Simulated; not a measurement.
Formation energies at 0 K from r²SCAN (plane waves, PAW), against the elements in the same set-up, with no fitted corrections:

```json
[
 {"phase": "TiAl3, I4/mmm (Al on 2b, Al on 4d, Ti on 2a)", "ΔH_f (eV/atom)": "-0.433"},
 {"phase": "TiAl2, Cmmm (Al on 2a, Al on 4j, Ti on 4i, Al on 2c)", "ΔH_f (eV/atom)": "-0.469"},
 {"phase": "Ti3Al, P6_3/mmc (Ti on 6h, Al on 2c)", "ΔH_f (eV/atom)": "-0.297"}
]
```

Problem. Is TiAl, L1₀, stable against these phases and the elements? Estimate its formation energy too.

Solution. Its ΔH_f is -0.445 eV/atom. The lowest competing mixture is 0.60 TiAl2 + 0.40 Ti3Al (fractions of atoms) at -0.400 eV/atom, so it lies 45 meV/atom below it and is stable within this set. The full set behind this holds at least three quarters of the ordered compounds of these elements in the selection from the Crystallography Open Database that was checked; others could change the result.

Standing as an ambient phase not checked: TiAl2, Cmmm (Al on 2a, Al on 4j, Ti on 4i, Al on 2c). All cells were relaxed under the symmetry of their starts (and spin orders); stability against distortions was not tested throughout. Rows with no word on spin ran without spin polarisation.

Potentials: the later of the program's two PAW sets.

Formation energies count from the lowest solids of the elements computed at the same level: fcc Al and, for Ti, the ω phase (P6/mmm) rather than the hcp metal of ambient conditions.
